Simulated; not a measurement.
## Formation energy of BaPtSb-type PaNiSi

Method: PBEsol, scalar-relativistic; collinear spin; PAW, 420 eV, Γ-centred 10×10×8 mesh, 0.05 eV Gaussian smearing. The datasets are the program's generated set soft_2.

The start was a prototype's sites filled with these elements, not a measured cell.

The structure is hexagonal, space group P-6m2 (No. 187). Conventional cell: a = 3.997 Å, b = 3.997 Å, c = 3.705 Å, α = 90.00°, β = 90.00°, γ = 120.00°. Pa (site symmetry -6m2) is surrounded by 6 Ni at 2.96 Å and 6 Si at 2.96 Å. Around Ni (site symmetry -6m2) lie 3 Si at 2.31 Å. Around Si (site symmetry -6m2) lie 3 Ni at 2.31 Å. (Neighbours are counted to 15 % beyond the shortest distance.)

The elements were computed in their standard states with the same datasets, cutoff and functional (metals past bismuth relaxed, though not below 94.5 % of their measured volumes, the rest of the way estimated from pressure and bulk modulus). Total energies depend on the potentials used, so only differences within one code and one set of settings carry meaning.

Energy of the relaxed cell (3 atoms, smearing extrapolated to zero): -19895.526 eV. Elements, in eV/atom: Pa -13466.883, Ni -5804.974, Si -621.493.

Q: What is the formation energy?

A: [-19895.526 − (1 × -13466.883 + 1 × -5804.974 + 1 × -621.493)] / 3 = -0.73 eV/atom, or -70 kJ per mole of atoms.

The value is for 0 K, without zero-point energy. A negative value shows stability against the elements alone, not against other compounds or structures.

The calculation's cell holds 35 valence electrons, an odd number. Without magnetic order each band takes two, so one stays part-filled and the crystal must be a metal. (Only strong correlation, outside this picture, could make a Mott insulator of it.)

Spin–orbit coupling, which matters for such heavy elements, is left out. The starting moments died out; a magnetic state reached from other starts isn't excluded.

Cost: the run behind this (3 atoms in its input, 3 SCF iterations) took 29 s of wall time on 4 threads (processor not recorded). Command: `dft run input.yaml --threads 4 --pin off --max-ram 4096MiB --backend cpu --events-out ev --progress --plain --runs-dir out`. The program was a development build.
